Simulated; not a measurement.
TiS$_{2}$ (space group Fd-3m)

```
CELL_PARAMETERS angstrom
      0.00000     4.80945     4.80945
      4.80945     0.00000     4.80945
      4.80945     4.80945     0.00000
ATOMIC_POSITIONS crystal
  Ti 0.62500 0.62500 0.12500
  Ti 0.62500 0.12500 0.62500
  Ti 0.62500 0.62500 0.62500
  Ti 0.12500 0.62500 0.62500
  S  0.87504 0.87504 0.87504
  S  0.87512 0.37496 0.37496
  S  0.87504 0.87504 0.37488
  S  0.37496 0.87512 0.37496
  S  0.37488 0.87504 0.87504
  S  0.37496 0.37496 0.37496
  S  0.87504 0.37488 0.87504
  S  0.37496 0.37496 0.87512
```

The slice is a {100} plane (indices of the conventional cell) through the point (0.375, 0.375, 0.375) (fractional), spanned by u = [100] and v = [0 1 -1] in vectors of this cell: u (6.80 Å) and v (6.80 Å, at 90° to u). It covers one period; positions are fractions (u, v).

All values below come from PBEsol (plane waves to 420 eV, PAW, scalar-relativistic). k mesh 7×7×7. These are valence fields of a PAW run, semicore shells included where kept as valence: close to a nucleus they are smooth pseudo fields. At this level the bands of TiS2 touch or barely overlap. This structure of TiS2 comes from the Materials Project and wasn't matched to a measured cell, so whether it has been observed is unchecked; the measured ambient cells at hand have space group No. 164. TiS2 is run without spin polarisation. TiS2 was relaxed with its symmetry unable to fall.

Three fields on this plane, each scaled to ten steps between its own extremes (0 low, 9 high; the total valence density on a logarithmic scale, the potential cut 8 eV below its top; x marks points blanked near nuclei; v = 0 in the bottom row):

Map A
```
|xxx84148xxxxx94049xx|
|xxx51015xxxxx82028xx|
|995xxxxx599874000478|
|541xxxxx145420000023|
|111xxxxx111000000000|
|541xxxxx145320000023|
|995xxxxx599874000478|
|xxx51015xxxxx82028xx|
|xxx84148xxxxx94049xx|
|xxx85258xxxxx94049xx|
|xxx84148xxxxx94049xx|
|xxx51015xxxxx82028xx|
|995xxxxx599874000478|
|541xxxxx145320000023|
|111xxxxx111000000000|
|541xxxxx145420000023|
|995xxxxx599874000478|
|xxx51015xxxxx82028xx|
|xxx84148xxxxx94049xx|
|xxx85258xxxxx94049xx|
```

Map B
```
|xxx97779xxxxx85458xx|
|xxx98889xxxxx74347xx|
|999xxxxx999875313578|
|778xxxxx877643101346|
|568xxxxx865432000234|
|778xxxxx877643101346|
|999xxxxx999875313578|
|xxx98889xxxxx74347xx|
|xxx97779xxxxx85458xx|
|xxx97679xxxxx96469xx|
|xxx97779xxxxx85458xx|
|xxx98889xxxxx74347xx|
|999xxxxx999875313578|
|778xxxxx877643101346|
|568xxxxx865432000234|
|778xxxxx877643101346|
|999xxxxx999875313578|
|xxx98889xxxxx74347xx|
|xxx97779xxxxx85458xx|
|xxx97679xxxxx96469xx|
```

Map C
```
|xxx03330xxxxx18982xx|
|xxx00000xxxxx58985xx|
|000xxxxx000158999851|
|630xxxxx036789999987|
|730xxxxx037899999998|
|630xxxxx036789999987|
|000xxxxx000158999851|
|xxx00000xxxxx58985xx|
|xxx03330xxxxx18982xx|
|xxx04540xxxxx07970xx|
|xxx03330xxxxx18982xx|
|xxx00000xxxxx58985xx|
|000xxxxx000158999851|
|630xxxxx036789999987|
|730xxxxx037899999998|
|630xxxxx036789999987|
|000xxxxx000158999851|
|xxx00000xxxxx58985xx|
|xxx03330xxxxx18982xx|
|xxx04540xxxxx07970xx|
```

Question: Assign the maps to these fields: electron localisation function (ELF); valence electron density; electrostatic potential energy of an electron, from the cell's mean.

Answer: A is the electron localisation function (ELF); B is the valence electron density; C is the electrostatic potential energy of an electron, from the cell's mean.
